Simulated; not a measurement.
Ce2SeN2:
```
Ce2SeN2
1.0
    3.92959     0.00000     0.00000
   -1.96480     3.40313     0.00000
    0.00000     0.00000     6.98366
Ce Se N
2 1 2
Direct
  0.66667   0.33333   0.70276
  0.33333   0.66667   0.29724
  0.00000   0.00000   0.00000
  0.66667   0.33333   0.37607
  0.33333   0.66667   0.62393
```

Relaxed with r²SCAN. Special points in fractions of this cell's reciprocal vectors: Γ (0.000, 0.000, 0.000); M (0.500, 0.000, 0.000); K (0.333, 0.333, 0.000); A (0.000, 0.000, 0.500); L (0.500, 0.000, 0.500); H (0.333, 0.333, 0.500).

List the band energies nearest the valence-band maximum at these points for r²SCAN in a plane-wave PAW code.

In eV from the valence-band maximum; about four levels below and three above (degenerate sets whole), none deeper than 8.9 eV; points with the same levels are listed once.

```tsv
k	below	above
Γ	-2.20 -0.36 -0.36 -0.04	1.10 1.45 1.45
M	-0.89 -0.74 -0.69 -0.69	1.29 1.34 1.40
K	-1.80 -1.41 -1.41 0.00	1.33 1.40 1.41 1.41
A	-1.67 -0.73 -0.23 -0.23	1.29 1.31 1.45 1.45
L	-1.27 -1.04 -0.59 -0.35	1.32 1.34 1.39
H	-1.27 -0.64 -0.64 -0.01	1.34 1.40 1.40
```

Space group P-3m1. The first step of the workflow began from a Materials Project structure, measured or hypothetical; the Crystallography Open Database copy checked does not list it. Whether it is the stable phase at ambient conditions was not checked. The r²SCAN relaxation kept the symmetry of its start; whether a distortion lowers the energy is not shown. No spin polarisation was allowed. The 4f shell is in the valence. No Hubbard U is applied. Scalar-relativistic: spin–orbit coupling is off unless named, which matters more the heavier the elements.

Potentials: the later of the program's two PAW sets.
